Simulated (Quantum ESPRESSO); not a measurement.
Field gradients of Cs2NaScCl6 from the PAW reconstruction of the field gradient on a scalar-relativistic PBE ground state (a modified build of Quantum ESPRESSO, JTH datasets). The input of pw.x:

```
&CONTROL
  calculation = 'scf'
  prefix = 'x'
  pseudo_dir = './pseudo'
  outdir = './out'
  tprnfor = .true.
/
&SYSTEM
  ibrav = 0
  nat = 10
  ntyp = 4
  ecutwfc = 60
  ecutrho = 240
  occupations = 'fixed'
  nbnd = 44
/
&ELECTRONS
  conv_thr = 1e-11
/
ATOMIC_SPECIES
Cs 132.905 Cs.GGA_PBE-JTH.UPF
Na 22.990 Na.GGA_PBE-JTH.UPF
Sc 44.956 Sc.GGA_PBE-JTH.UPF
Cl 35.450 Cl.GGA_PBE-JTH.UPF
CELL_PARAMETERS angstrom
    0.000000000000     5.332470000000     5.332470000000
    5.332470000000     0.000000000000     5.332470000000
    5.332470000000     5.332470000000     0.000000000000
ATOMIC_POSITIONS crystal
Cs     0.750000000000     0.750000000000     0.750000000000
Cs     0.250000000000     0.250000000000     0.250000000000
Na     0.500000000000     0.500000000000     0.500000000000
Sc     0.000000000000     0.000000000000     0.000000000000
Cl     0.764730000000     0.235270000000     0.235270000000
Cl     0.235270000000     0.764730000000     0.764730000000
Cl     0.235270000000     0.764730000000     0.235270000000
Cl     0.764730000000     0.235270000000     0.764730000000
Cl     0.235270000000     0.235270000000     0.764730000000
Cl     0.764730000000     0.764730000000     0.235270000000
K_POINTS automatic
4 4 4 0 0 0
```
Geometry: a computed entry of the Materials Project; it was not checked against measured cells. It is Cs2NaScCl6 in Fm-3m; whether this form has been observed was not checked. Stability against distortions was not tested. The run has no spin polarisation.

Vzz is the sum of three terms, each taken along its main axis: the smooth valence density, the ions (nucleus and frozen core) with the augmentation charges of all other spheres, and the all-electron minus smooth density in the atom's own sphere. The split hangs on the datasets.  Cores are frozen. Against all-electron runs on small test molecules, this scheme's |Vzz| missed by −3 to −9 % on Cl.

```tsv
site	smooth valence density	ions and other spheres	own sphere	Vzz (a.u.)
Cl (atoms 5, 6, 7, 8, 9, 10)	-0.151	0.188	(withheld)	(withheld)
```

### Question
What belongs in the gaps?

### Answer

- Cl (atoms 5, 6, 7, 8, 9, 10), own sphere: 0.586
- Cl (atoms 5, 6, 7, 8, 9, 10), Vzz (a.u.): 0.623
